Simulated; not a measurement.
# GdO (zincblende structure)

**The experiment.** The Crystallography Open Database holds a cell as deposited of cubic GdO (space group F-43m), temperature not stated (1974): a = 5.400 Å, 19.68 Å³/atom.

Level of theory: DFT, PBE+U (U_eff = 6 eV on Gd 4f), scalar-relativistic, collinear spin; plane waves to 420 eV with PAW datasets, 10×10×10 k-mesh, Gaussian smearing of 0.05 eV; PAW files: the program's generated set soft_2.

```xyz
2
Lattice="0.0000 2.6984 2.6984 2.6984 0.0000 2.6984 2.6984 2.6984 0.0000" Properties=species:S:1:pos:R:3 pbc="T T T"
Gd    0.0000    0.0000    0.0000
O     1.3492    1.3492    1.3492
```

The start was a prototype's sites filled with these elements; the Crystallography Open Database holds the compound in this structure.

Magnetic state: ferromagnetic, site spin moments Gd 7.02 μB.

The cell above was scaled in volume, its shape and atoms being fixed by the lattice's symmetry. Energies are counted from the cell above.

```tsv
V (Å³/atom)	ΔE (meV/atom)	P from the stress (GPa)
18.568	20.44	6.38
18.863	10.53	4.46
19.256	2.49	2.11
19.649	0.00	0.00
20.042	2.40	-1.91
20.435	9.23	-3.62
21.024	26.82	-5.88
21.614	52.14	-7.82
```

Do the energies and the pressures agree? Compare −ΔE/ΔV between neighbouring points (1 meV/Å³ = 0.1602 GPa) with the mean of their pressures.

```
interval (Å³/atom)  −ΔE/ΔV (GPa)  mean P (GPa)
    18.57 to 18.86           5.4           5.4
    18.86 to 19.26           3.3           3.3
    19.26 to 19.65           1.0           1.1
    19.65 to 20.04          -1.0          -1.0
    20.04 to 20.43          -2.8          -2.8
    20.43 to 21.02          -4.8          -4.8
    21.02 to 21.61          -6.9          -6.9
```
They differ by 0.04 GPa at most.

What do the two routes give for V0, B0 and B0′?

A third-order Birch–Murnaghan fit of the energies: V0 = 19.65 Å³/atom, B0 = 100 GPa, B0′ = 4.2. A polynomial of P in ln V, with B = −dP/d ln V at P = 0: V0 = 19.65 Å³/atom, B0 = 100 GPa, B0′ = 4.2.

B0·V0 = 100.3 GPa × 19.65 Å³ = 12.29 eV/atom sets the scale: near the minimum ΔE ≈ ½ B0 V0 x², with x = V/V0 − 1, and a pressure of 1.0 GPa squeezes the volume by about 1 %. At the ends of the curve: x = −5.5 % predicts 18.5 meV/atom and the run gives 20.4; x = +10.0 % predicts 61.6 meV/atom and the run gives 52.1. The lopsidedness is anharmonic: atoms resist being pushed together more than being pulled apart.

**Against experiment.** PBE+U gives 5.397 Å and 19.65 Å³/atom, −0.2 % in volume (−0.1 % in length) from the database's cell. Agreement this close is partly luck: the calculation is for a static lattice, the crystal has zero-point motion and thermal expansion, roughly 0.6 to 1.6 % in volume at 300 K (room temperature assumed) by Grüneisen's rule, γ·3k_BT/(B0·V0) with γ of 1 to 2.5.

No spin–orbit coupling, a notable omission for heavy elements. The run wasn't fully tested for a lower electronic state. Site moments are of spin, integrated over atomic spheres.

Cost: 8 of the runs behind this (inputs of 2 atoms) took 3.8 to 14 s of wall time each (median 3.9 s), on 2 threads of Intel Xeon 6975P-C (Granite Rapids). Launch command: `dft run input.yaml --threads 2 --pin off --max-ram 3072MiB --backend cpu --events-out ev --progress --plain --runs-dir out`. The hosts were shared, and the program was a development build.
